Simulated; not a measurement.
In plane-wave PAW r²SCAN, SiOs in the CsCl type structure (Pm-3m) relaxes to a = 2.935 Å. Against the elements it lies at -0.35 eV/atom, with no fitted shifts.

Electronic character: metallic (no gap). Gap from r²SCAN with spin–orbit coupling: none (metallic).

The bulk modulus is 316 GPa. Bader charges are Si +1.08, Os -1.08 e.

The workflow started from a Materials Project entry (that database holds measured and hypothetical structures alike); the Crystallography Open Database copy checked does not list it. COD files the formula under space group No. 198. Whether it is the stable phase at ambient conditions was not checked. The cell was relaxed with r²SCAN under the symmetry of its start; its stability against distortions is not shown here. The run is not spin-polarised. The references are the lowest solids computed at this level, not always the standard phases. Scalar-relativistic: spin–orbit coupling is off unless named, which matters more the heavier the elements.

Potentials: the later of the program's two PAW sets.
